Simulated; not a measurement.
SiO2 in space group C2/c (No. 15; Si on 8f, O on 8f, O on 4e, O on 4d), the unnamed program at the PBEsol level (PAW). The conduction-band minimum lies at Γ, with 1 equivalent valley. Second derivatives d²E/dk² of the lowest band at one valley (eV·Å²), along Cartesian directions:

```
direction  d²E/dk²
---------  -------
[100]        14.04
[010]        13.97
[001]        13.88
[110]        14.00
[101]        13.81
[011]        13.92
```

### Question
Find the principal effective masses, the density-of-states mass and the conductivity mass.

### Answer
Off-diagonal terms follow from H_xy = H[110] − (H_xx + H_yy)/2, and m*/mₑ = 7.620 eV·Å² over each eigenvalue: 0.54, 0.55, 0.55. One valley's DOS mass (m₁m₂m₃)^(1/3) = 0.55, conductivity mass 3/(Σ 1/mᵢ) = 0.55 mₑ.

### Question
What effective density of states Nc follows at 300 K for parabolic valleys?

### Answer
Nc = 2.509e19 × 1 × (0.55)^(3/2) ≈ 1.0e19 cm⁻³.

### Question
With the computed static dielectric constant 4.11 (mean of the diagonal), estimate a hydrogenic donor's binding energy and radius.

### Answer
E = 13.606 eV × 0.55/4.11² ≈ 440 meV; a = 0.529 Å × ε/m* ≈ 4.0 Å. Semilocal masses tend to be too small where the gap is.

The workflow started from a Materials Project entry (that database holds measured and hypothetical structures alike); the Crystallography Open Database files this formula in space group No. 15, but the cells were not matched. It is not the phase usual at ambient conditions (space group No. 92, 152, 154). The PBEsol relaxation kept the symmetry of its start; of distortions, only those at the zone centre were tested.

Potentials: the later of the program's two PAW sets.
